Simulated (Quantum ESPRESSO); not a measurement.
**Electric field gradients in KAl(MoO4)2**

```
CELL_PARAMETERS angstrom
      5.63790     0.00000     0.00000
     -2.81895     4.88256     0.00000
      0.00000     0.00000     7.31833
ATOMIC_POSITIONS crystal
  K  0.00000 0.00000 0.50000
  Al 0.00000 0.00000 0.00000
  Mo 0.66667 0.33333 0.22970
  Mo 0.33333 0.66667 0.77030
  O  0.15707 0.84293 0.84568
  O  0.84293 0.15707 0.15432
  O  0.15707 0.31414 0.84568
  O  0.84293 0.68586 0.15432
  O  0.68586 0.84293 0.84568
  O  0.31414 0.15707 0.15432
  O  0.66667 0.33333 0.46894
  O  0.33333 0.66667 0.53106
```
The cell comes from the Materials Project (a computed structure). It is KAl(MoO4)2 in P-3m1; whether this form has been observed was not checked. Stability against distortions was not tested. Forces on the atoms reach 0.96 eV/Å at this level. The run has no spin polarisation.

Principal values are ordered |Vxx| ≤ |Vyy| ≤ |Vzz|, η = (Vxx − Vyy)/Vzz, and C_Q = eQVzz/h is given by its size. Cores are frozen. Against all-electron runs on small test molecules, this scheme's |Vzz| missed by +10 % on K, +6 % on Mo, −2 to +6 % on O.

Quadrupole moments taken as inputs (sizes, barn, from the tables of PySCF and pymatgen): ³⁹K 0.0585, ²⁷Al 0.1466, ⁹⁵Mo 0.022, ¹⁷O 0.0256.

Q: What do the calculations give at each independent site (field gradients by the PAW reconstruction of the field gradient on a scalar-relativistic PBE ground state (a modified build of Quantum ESPRESSO, JTH datasets), 22.5 Ha, k-mesh 5×5×3 through Γ)?

A: 
| site | site symmetry | Vzz (10²¹ V/m²) | η_Q | ∣C_Q∣ (MHz) |
|---|---|---|---|---|
| K (atom 1) | -3m | -1.84 | 0.00 | 2.60 (³⁹K) |
| Al (atom 2) | -3m | under 0.2 | – | under 0.69 (²⁷Al) |
| Mo (atoms 3, 4) | 3m | 3.50 | 0.00 | 1.86 (⁹⁵Mo) |
| O1 (atoms 5, 6, 7, 8, 9, 10) | m | 4.11 | 0.35 | 2.54 (¹⁷O) |
| O2 (atoms 11, 12) | 3m | 1.18 | 0.00 | 0.73 (¹⁷O) |
